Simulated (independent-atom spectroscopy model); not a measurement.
X-ray reflectivity of Hf / SiC

Model calculation of the specular X-ray reflectivity by Parratt recursion with Névot-Croce roughness and Henke factors; no beam divergence or background; θ is the grazing angle of incidence, not 2θ. Photon energy 8047.8 eV; layers from the top.

```csv
layer,density (g/cm³),thickness (nm),roughness of its top (nm)
Hf,12.24,2.05,0.25
SiC,3.21,substrate,0.45
```

```csv
θ (°),log₁₀ R
0.1,-0.02
0.15,-0.03
0.2,-0.05
0.25,-0.08
0.3,-0.58
0.35,-0.83
0.4,-1.01
0.45,-1.15
0.5,-1.28
0.55,-1.39
0.6,-1.50
0.65,-1.60
0.7,-1.70
0.75,-1.79
0.8,-1.88
0.85,-1.97
0.9,-2.06
0.95,-2.15
1,-2.24
1.05,-2.33
1.1,-2.42
1.15,-2.51
1.2,-2.60
1.25,-2.69
1.3,-2.79
1.35,-2.89
1.4,-2.98
1.45,-3.09
1.5,-3.19
1.55,-3.30
1.6,-3.40
1.65,-3.52
1.7,-3.63
1.75,-3.74
1.8,-3.86
1.85,-3.98
1.9,-4.09
1.95,-4.21
2,-4.31
2.05,-4.41
2.1,-4.49
2.15,-4.55
2.2,-4.60
2.25,-4.64
2.3,-4.66
2.35,-4.68
2.4,-4.69
2.45,-4.69
2.5,-4.70
2.55,-4.71
2.6,-4.72
2.65,-4.74
2.7,-4.75
2.75,-4.77
2.8,-4.80
2.85,-4.82
2.9,-4.85
2.95,-4.89
3,-4.92
3.05,-4.96
```

The reflectivity stays below one half from 0.3° on. Away from its ends the grid shows no minima deeper than 0.02 in log₁₀ R, and log₁₀ R is -5.0 at 3.05°.
